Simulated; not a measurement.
IrC:
```cif
data_C4Ir4
_chemical_formula_sum 'Ir4 C4'
_space_group_name_H-M_alt 'F-43m'
_space_group_IT_number 216
_space_group_name_Hall 'F -4 2 3'
_cell_length_a 4.60002
_cell_length_b 4.60002
_cell_length_c 4.60002
_cell_angle_alpha 90.000
_cell_angle_beta 90.000
_cell_angle_gamma 90.000
loop_
_atom_site_label
_atom_site_type_symbol
_atom_site_symmetry_multiplicity
_atom_site_Wyckoff_symbol
_atom_site_fract_x
_atom_site_fract_y
_atom_site_fract_z
_atom_site_occupancy
Ir1 Ir 4 a 0.00000 0.00000 0.00000 1
C1 C 4 d 0.75000 0.75000 0.75000 1
```
(The calculation used a cell of 2 atoms; values per cell refer to that cell.)

This is the r²SCAN-relaxed structure.

Question: All from DFT-r²SCAN with PAW potentials, unless another level is named. Give the electronic character.

Answer: metallic (no gap).

Question: Next, the formation energy from the elements (no fitted shifts)?

Answer: 0.48 eV/atom.

Question: Next, the density of states at the Fermi level?

Answer: 0.32 states/eV per atom (mean over ±0.08 eV).

Question: Next, the gap with spin–orbit coupling?

Answer: none (metallic).

The start of the workflow was typed in or built on a structure type; neither database checked (COD, Materials Project) lists it. Its standing as an ambient phase is unchecked. The cell was relaxed with r²SCAN under the symmetry of its start; its stability against distortions is not shown here. The run is not spin-polarised. Its formation energy is positive at this level, so the cell may be metastable or incomplete. The references are the lowest solids computed at this level, not always the standard phases. Scalar-relativistic: spin–orbit coupling is off unless named, which matters more the heavier the elements.

Potentials: the earlier of the program's two PAW sets. The files were generated under PBE; for other functionals the program regenerates the frozen cores, and for LDA and PBEsol the local potential too.
